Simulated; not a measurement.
# Be2AgBBr2, before and after

The guess for Be2AgBBr2 was made by a generator: two kinds of sheet stacked in turn (P3m1, No. 156) (elements of the layers in order: AgBr2 (MoN2 type), Be2B (MB2-top type)).

start:

Space group P3m1 (No. 156). a = 3.382 Å, b = 3.382 Å, c = 9.705 Å, α = 90.00°, β = 90.00°, γ = 120.00°
| atom | site | symmetry | x | y | z |
| --- | --- | --- | --- | --- | --- |
| Be | 1b | 3m. | 0.3333 | 0.6667 | 0.6150 |
| Be | 1c | 3m. | 0.6667 | 0.3333 | 0.6150 |
| Ag | 1b | 3m. | 0.3333 | 0.6667 | 0.1429 |
| B | 1a | 3m. | 0.0000 | 0.0000 | 0.6801 |
| Br | 1a | 3m. | 0.0000 | 0.0000 | 0.0000 |
| Br | 1a | 3m. | 0.0000 | 0.0000 | 0.2858 |

Method: DFT PBE+D3(BJ), scalar-relativistic, plane waves, PAW. Cutoff 420 eV, Gaussian smearing, Γ-centred meshes. Cell and atoms relax first on a coarse mesh and then on a finer one. In between, the cell is made exact in the group found at 0.06 Å. In metals the finer mesh still leaves noise of several meV/atom or more. The steps can't lower the symmetry of their start. No spin polarisation in the relaxation; trial moments died out in a coarse test.

end:

Space group P3m1 (No. 156). a = 3.494 Å, b = 3.494 Å, c = 9.058 Å, α = 90.00°, β = 90.00°, γ = 120.00°
```
atom  site  symmetry       x       y       z
  Be    1b       3m.  0.3333  0.6667  0.6671
  Be    1c       3m.  0.6667  0.3333  0.6121
  Ag    1b       3m.  0.3333  0.6667  0.1406
   B    1a       3m.  0.0000  0.0000  0.6462
  Br    1a       3m.  0.0000  0.0000  0.9170
  Br    1a       3m.  0.0000  0.0000  0.3558
```

The symmetry stays P3m1 (No. 156). The volume per atom stays near 16.0 Å³. The shortest distance goes from 1.95 Å (Be–Be) to 2.03 Å (Be–B). The energy falls by about 0.84 eV/atom (the start's value is from the coarse mesh).

```
Volume per atom                            : 16.0 Å³
Density                                    : 5.1 g/cm³
Formation energy                           : +0.12 eV/atom
Gap on the 12×12×4 mesh of the 6-atom cell : 0 eV (a metal)
```

Energies over the elements count from the elements' standard structures at the same level, with no fitted energy shifts. The references include crystalline Br. It can't be a ground state, since the elements alone are lower.

The last run used Gaussian smearing of 0.10 eV. A structure relaxed within its symmetry needn't be a true minimum. In all, the 3 runs took 5.5 min on 1 thread of AMD EPYC (Zen 3), with other jobs on the host.
